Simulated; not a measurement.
**Data sheet: TiO$_{2}$ (DFT)**

TiO2:
```xyz
24
Lattice="5.1700 0.0000 0.0000 0.0000 9.2586 0.0000 0.0000 0.0000 5.5038" Properties=species:S:1:pos:R:3 pbc="T T T"
Ti     0.7119     1.1943     4.9990
Ti     3.2969     3.4350     0.5048
Ti     4.4581     5.8236     3.2567
Ti     1.8731     8.0643     2.2471
Ti     4.4581     8.0643     0.5048
Ti     1.8731     5.8236     4.9990
Ti     0.7119     3.4350     2.2471
Ti     3.2969     1.1943     3.2567
O      4.2236     0.0946     4.6877
O      1.6386     4.5348     0.8161
O      0.9464     4.7239     3.5680
O      3.5314     9.1641     1.9358
O      0.9464     9.1641     0.8161
O      3.5314     4.7239     4.6877
O      4.2236     4.5348     1.9358
O      1.6386     0.0946     3.5680
O      2.3987     2.1278     4.9077
O      4.9837     2.5015     0.5961
O      2.7713     6.7571     3.3480
O      0.1863     7.1308     2.1558
O      2.7713     7.1308     0.5961
O      0.1863     6.7571     4.9077
O      2.3987     2.5015     2.1558
O      4.9837     2.1278     3.3480
```

Space group Pbca (No. 61); conventional cell a = 5.170 Å, b = 9.259 Å, c = 5.504 Å, α = 90.00°, β = 90.00°, γ = 90.00°.

Method: PBE (plane waves, PAW). Geometry: relaxed at this level of theory. Other levels are named where they apply.

Cell and energy:

```
Item                                                           Value
-----------------------------------------------------  -------------
Volume per atom                                             10.98 Å³
Density                                                   4.03 g/cm³
Formation energy from the elements (no fitted shifts)  -3.02 eV/atom
```

Electronic structure:

```
Property                                                                                                                                            Result
-------------------------  -------------------------------------------------------------------------------------------------------------------------------
Band gap                                                                                                             2.39 eV (smallest direct gap 2.40 eV)
Valence-band maximum                                                                                                                                  at Γ
Conduction-band minimum    on the Y–Γ line, 69 % of the way from Y (k = 0.000, 0.156, 0.000 in fractions of the reciprocal vectors) (2 equivalent valleys)
Electron effective mass                                                                                               0.71, 4.8, 4.8 mₑ (principal values)
Hole effective mass                                                                                                    1.4, 1.4, 1.7 mₑ (principal values)
HSE06 gap on the PBE cell                                                                                                                          3.88 eV
```

Mechanics:

```
Quantity                                                                                                                                     Value
--------------------------------------------  ----------------------------------------------------------------------------------------------------
Bulk modulus (Birch–Murnaghan fit)                                                                                                         171 GPa
Pressure derivative B′                                                                                                                         6.8
Elastic constants (relaxed ions, GPa)         C11 = 288, C22 = 284, C33 = 274, C12 = 156, C13 = 132, C23 = 138, C44 = 67.2, C55 = 94.8, C66 = 93.5
Mechanical stability                                                                                        stable (all eigenvalues of C positive)
Hill bulk and shear moduli                                                                                                        188 and 78.2 GPa
Young's modulus                                                                                                                            206 GPa
Poisson's ratio                                                                                                                               0.32
Debye temperature from the elastic constants                                                                                                 661 K
```

Phonons:

```
Property                                                                  Result
--------------------------------------------------  ----------------------------
Highest zone-centre frequency (without LO–TO term)                      823 cm⁻¹
Zone-centre stability                                     no imaginary mode at Γ
Dynamical stability on the path                     stable (no imaginary branch)
Zero-point energy                                                  68.9 meV/atom
Vibrational entropy at 300 K                             17.4 J/(K·mol of atoms)
```

Charges:

```
Property                              Value
-------------  ----------------------------
Bader charges  Ti +2.27, O -1.15 to -1.11 e
```

The cell was relaxed with PBE under the symmetry of its start. No spin polarisation was allowed. The references are the lowest solids computed at this level, not always the standard phases (solids in place of the gases).

Potentials: the later of the program's two PAW sets.
